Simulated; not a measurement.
BaTiAs$_{2}$O$_{8}$ in space group C2/m (No. 12; Pearson symbol mS24) under volume change, DFT-r²SCAN with PAW potentials, shape and atoms relaxed at each volume.

```
V (Å³/atom)  E − E(relaxed) (meV/atom)  P (GPa)  gap on the k-mesh (eV)
-----------  -------------------------  -------  ----------------------
13.476                             ___      ___                     ___
13.920                             8.9     3.34                    3.04
14.365                             2.1     1.56                    3.06
14.809                             0.0     0.00                    3.04
15.253                             ___      ___                     ___
15.698                             7.6    -2.65                    3.01
16.142                            16.5    -3.76                    3.00
```

Task: Some entries are withheld; supply them.

Result: 
- 13.476, E − E(relaxed) (meV/atom): 21.0
- 13.476, P (GPa): 5.39
- 13.476, gap on the k-mesh (eV): 3.01
- 15.253, E − E(relaxed) (meV/atom): 2.0
- 15.253, P (GPa): -1.40
- 15.253, gap on the k-mesh (eV): 3.02

Task: What does a third-order Birch–Murnaghan fit give for V₀, B₀ and B′?

Result: V₀ = 14.81 Å³/atom, B₀ = 49.6 GPa, B′ = 3.1.

The workflow started from a Materials Project entry (that database holds measured and hypothetical structures alike); the Crystallography Open Database copy checked does not list it. Its standing as an ambient phase is unchecked. The cell was relaxed with r²SCAN under the symmetry of its start; whether a distortion lowers the energy is not shown. The run is not spin-polarised. Spin–orbit coupling is left out wherever it is not named.

Potentials: the later of the program's two PAW sets.
